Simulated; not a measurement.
**Na6ZnS4 — 23Na NMR of the central transition**

Cell: a computed structure from the Materials Project (it need not be an observed phase), taken as it stands.

```yaml
crystal:
  lattice:
    - [8.87345, 0.00000, 0.00000]
    - [-4.43672, 7.68463, 0.00000]
    - [0.00000, 0.00000, 6.86111]
  atoms:
    - { symbol: Na, position: [0.85225, 0.70449, 0.03842] }
    - { symbol: Na, position: [0.14775, 0.85225, 0.53842] }
    - { symbol: Na, position: [0.70449, 0.85225, 0.53842] }
    - { symbol: Na, position: [0.29551, 0.14775, 0.03842] }
    - { symbol: Na, position: [0.85225, 0.14775, 0.03842] }
    - { symbol: Na, position: [0.14775, 0.29551, 0.53842] }
    - { symbol: Na, position: [0.46952, 0.93903, 0.86570] }
    - { symbol: Na, position: [0.53048, 0.46952, 0.36570] }
    - { symbol: Na, position: [0.93903, 0.46952, 0.36570] }
    - { symbol: Na, position: [0.06097, 0.53048, 0.86570] }
    - { symbol: Na, position: [0.46952, 0.53048, 0.86570] }
    - { symbol: Na, position: [0.53048, 0.06097, 0.36570] }
    - { symbol: Zn, position: [0.33333, 0.66667, 0.24852] }
    - { symbol: Zn, position: [0.66667, 0.33333, 0.74852] }
    - { symbol: S, position: [0.18764, 0.37527, 0.14166] }
    - { symbol: S, position: [0.81236, 0.18764, 0.64166] }
    - { symbol: S, position: [0.66667, 0.33333, 0.09369] }
    - { symbol: S, position: [0.33333, 0.66667, 0.59369] }
    - { symbol: S, position: [0.81236, 0.62473, 0.64166] }
    - { symbol: S, position: [0.18764, 0.81236, 0.14166] }
    - { symbol: S, position: [0.62473, 0.81236, 0.14166] }
    - { symbol: S, position: [0.37527, 0.18764, 0.64166] }
```

Atom numbers follow the list; atoms alike are taken as one site, whose name carries the number of the first.

The numbers come from a DFT calculation (r2SCAN, plane waves and PAW, scalar-relativistic, 500 eV cutoff, Γ-centred 4×4×4 k-points, Fermi–Dirac smearing 0.02 eV).

23Na has I = 3/2 and Q = 104.0 mb (Pyykkö 2018); at 35.2 T its Larmor frequency is ν₀ = 396.7 MHz. Only the quadrupole interaction is simulated: positions count from each site's isotropic chemical shift, and J coupling is left out, as are shift anisotropy and dipolar coupling, which fast spinning averages.

(1) What does the 23Na spectrum (fast magic-angle spinning) show for each site?

Results:

(1) 

```
site                                                        first shell  C_Q (MHz)     η  P_Q (MHz)  δ_QIS (ppm)  breadth (kHz)
 Na1                            4 S at 2.73–2.88 Å; also 2 Na at 3.17 Å      -2.23  0.96       2.55        -1.03          0.901
 Na7  6 S at 2.80–3.41 Å; also 2 Zn at 3.13–3.36 Å, 8 Na at 3.17–3.63 Å     -0.827  0.25      0.835       -0.111          0.100
```

δ_QIS = −(ν_Q²/30ν₀²)[I(I+1) − 3/4](1 + η²/3) × 10⁶ ppm with ν_Q = 3|C_Q|/[2I(2I−1)]; it falls as 1/B₀² in ppm, and the breadth as 1/B₀ in kHz.

Hardware: 1 thread of Arm Neoverse V2 (aarch64; 8 cores open to the job, memory cap 2.5 GiB, no GPU), a shared host with a load of 0.2 a core. Wall time 2.6 min, CPU time 2.6 min, peak memory 1.9 GiB.
